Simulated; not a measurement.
BeTe:
```cif
data_Be4Te4
_chemical_formula_sum 'Be4 Te4'
_space_group_name_H-M_alt 'F-43m'
_space_group_IT_number 216
_space_group_name_Hall 'F -4 2 3'
_cell_length_a 5.65717
_cell_length_b 5.65717
_cell_length_c 5.65717
_cell_angle_alpha 90.000
_cell_angle_beta 90.000
_cell_angle_gamma 90.000
loop_
_atom_site_label
_atom_site_type_symbol
_atom_site_symmetry_multiplicity
_atom_site_Wyckoff_symbol
_atom_site_fract_x
_atom_site_fract_y
_atom_site_fract_z
_atom_site_occupancy
Be1 Be 4 c 0.25000 0.25000 0.25000 1
Te1 Te 4 b 0.50000 0.50000 0.50000 1
```
(The calculation used a cell of 2 atoms; values per cell refer to that cell.)

A property workflow with r²SCAN (plane waves, PAW), all on one shared machine, so costs are rough. They are CPU times relative to one bare SCF run on the 9×9×9 mesh. The first relaxation started far from the cell above, from a rhombohedral α-GeTe-type cell that relaxed to zinc blende; the final relaxation started from the zinc-blende cell.

```tsv
step	k-mesh, cutoff	relative cost
first relaxation (coarse mesh)	8×8×8, 500 eV	?
final relaxation	9×9×9, 500 eV	2
SCF, bands and DOS	9×9×9, 500 eV	?
effective masses	9×9×9, 500 eV	?
optical spectrum (independent particles)	7×7×7, 500 eV	4
elastic tensor (finite strains)	9×9×9, 500 eV	40
six volumes for the equation of state	9×9×9, 500 eV	6
```

Q: Estimate the withheld costs.

A: 
- first relaxation (coarse mesh), relative cost: 30
- SCF, bands and DOS, relative cost: 5
- effective masses, relative cost: 1

Two routes to the bulk modulus. The equation of state gives 59.3 GPa at cost 6; the elastic tensor gives K_Reuss = 59.3 GPa at cost 40, with the shear constants besides. The equation of state is cheaper. The moduli differ by 0.0 %.

Symmetry was held in the r²SCAN relaxation. Scalar-relativistic: spin–orbit coupling is off unless named, which matters more the heavier the elements.

Potentials: the later of the program's two PAW sets.
